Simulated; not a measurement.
# LiAc3

Computed with an electronic-structure code (plane waves, PAW, 600 eV cutoff): PBE with spin–orbit coupling, two-component spinors, Γ-centred 6×6×6 mesh, 0.05 eV Gaussian smearing. The datasets are the program's generated set soft_2.

Space group Pm-3m (No. 221). a = 5.451 Å, b = 5.451 Å, c = 5.451 Å, α = 90.00°, β = 90.00°, γ = 90.00°
```json
{"atom": "Ac", "site": "3c", "symmetry": "4/mm.m", "x": "0.5000", "y": "0.0000", "z": "0.5000"}
{"atom": "Li", "site": "1a", "symmetry": "m-3m", "x": "0.0000", "y": "0.0000", "z": "0.0000"}
```

The chain of runs began from a structure of the Materials Project database, expanded in volume; all values here are this work's own. Such entries can be computed or ordered models and not known phases.

The pressure at this geometry is 0.0 GPa.

Question: Which orbitals carry the states at the Fermi level, and how many states are there?

Answer: Within 0.1 eV of it: Ac 6d 85 % (shares among the projected shells; no valence p shell of Ac is among them). The density of states at the Fermi level is about 6.8 states/eV per cell, averaged over 0.3 eV.

Density of states (tetrahedra, averaged over 0.5 eV; states/eV per cell of 4 atoms; energy in eV from the Fermi level; projections on Löwdin-orthogonalised atomic orbitals, summed over sites):

```tsv
E	total	Ac 6d	Ac 7s	Ac 5f j=7/2	Li 2s	Ac 5f j=5/2
-3.60	0.1	0.0	0.1	0.0	0.0	0.0
-3.10	0.4	0.0	0.3	0.0	0.1	0.0
-2.60	0.9	0.1	0.6	0.0	0.1	0.0
-2.10	1.4	0.4	0.8	0.0	0.1	0.0
-1.60	2.5	1.5	0.6	0.0	0.2	0.0
-1.10	4.8	3.1	0.8	0.1	0.4	0.1
-0.60	4.6	3.7	0.5	0.1	0.1	0.1
-0.10	6.8	5.8	0.3	0.3	0.1	0.2
0.40	5.4	4.3	0.2	0.3	0.1	0.2
0.90	4.9	3.6	0.2	0.4	0.1	0.2
1.40	7.0	4.9	0.3	0.8	0.1	0.4
```

Wall times with 4 atoms in the input: PBE single point, 2 min; PBE single point with spin-orbit coupling, 2.6 min. They ran on 2 threads (processor not recorded). This isn't a like-for-like benchmark. The program was a development build.
